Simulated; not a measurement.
ScSi (space group Cmcm)

```yaml
crystal:
  lattice:
    - [1.95425, -4.86628, 0.00000]
    - [1.95425, 4.86628, 0.00000]
    - [0.00000, 0.00000, 3.61065]
  atoms:
    - { symbol: Sc, position: [0.13885, 0.86115, 0.75000] }
    - { symbol: Sc, position: [0.86115, 0.13885, 0.25000] }
    - { symbol: Si, position: [0.41825, 0.58175, 0.75000] }
    - { symbol: Si, position: [0.58175, 0.41825, 0.25000] }
```

The slice is a (010) plane (indices of the conventional cell) through the point (0.582, 0.418, 0.250) (fractional), spanned by u = [001] and v = [110] in vectors of this cell: u (3.61 Å) and v (3.91 Å, at 90° to u). It covers one period; positions are fractions (u, v).

All values below come from LDA (plane waves to 420 eV, PAW, scalar-relativistic). k mesh 13×13×13. Near the nuclei the fields are pseudised (PAW); where an atom keeps semicore shells as valence, they peak there. ScSi is run without spin polarisation. ScSi was relaxed with its symmetry unable to fall. This structure of ScSi comes from the Materials Project and wasn't matched to a measured cell, so whether it has been observed is unchecked.

Sketch the electrostatic potential energy of an electron, from the cell's mean on this plane as a map.


```
|xxxxxxxxxxxxxx==**%%%%%%%%%%**==xxxxxxxxxxxx|
|xxxxxxxxxxxx  ==**##%%%%%%##**==  xxxxxxxxxx|
|xxxxxxxxxxxx::++**##########**++::xxxxxxxxxx|
|xxxxxxxxxx  --++**************++--  xxxxxxxx|
|xxxxxxxx  --==++++==========++++==--  xxxxxx|
|xxxx  ::--======--::..  ..::--======--::  xx|
|====++++++++==::    xxxxxx    ::==++++++++==|
|######****==::  xxxxxxxxxxxxxx  ::==****####|
|@@%%%%##**--  xxxxxxxxxxxxxxxxxx  --**##%%%%|
|@@@@%%##++::  xxxxxxxxxxxxxxxxxx  ::++##%%@@|
|@@@@%%##++..  xxxxxxxxxxxxxxxxxx  ..++##%%@@|
|@@@@%%##++..xxxxxxxxxxxxxxxxxxxxxx..++##%%@@|
|@@@@%%##++..  xxxxxxxxxxxxxxxxxx  ..++##%%@@|
|@@@@%%##++::  xxxxxxxxxxxxxxxxxx  ::++##%%@@|
|@@%%%%##**--  xxxxxxxxxxxxxxxxxx  --**##%%%%|
|######****==::  xxxxxxxxxxxxxx  ::==****####|
|====++++++++==::    xxxxxx    ::==++++++++==|
|xxxx  ::--======--::..  ..::--======--::  xx|
|xxxxxxxx  --==++++==========++++==--  xxxxxx|
|xxxxxxxxxx  --++**************++--  xxxxxxxx|
|xxxxxxxxxxxx::++**##########**++::xxxxxxxxxx|
|xxxxxxxxxxxx  ==**##%%%%%%##**==  xxxxxxxxxx|
|xxxxxxxxxxxxxx==**%%%%%%%%%%**==xxxxxxxxxxxx|
|xxxxxxxxxxxxxx--**%%%%%%%%%%**--xxxxxxxxxxxx|
```
Scale: ten equal steps from 1.00 (start of ' ') to 9.90 (end of '@'), in the order ' .:-=+*#%@'. Values: electrostatic potential energy of an electron, from the cell's mean, in eV. The map has 22 points along u (two characters each, u = 0 at the left) and 24 along v (v = 0 in the bottom row). Points within 1 Å of a nucleus are blanked (x), as the pseudised field means little there. Values under 1 eV are set to 1. The zero, the cell's mean, hangs on the PAW cores.
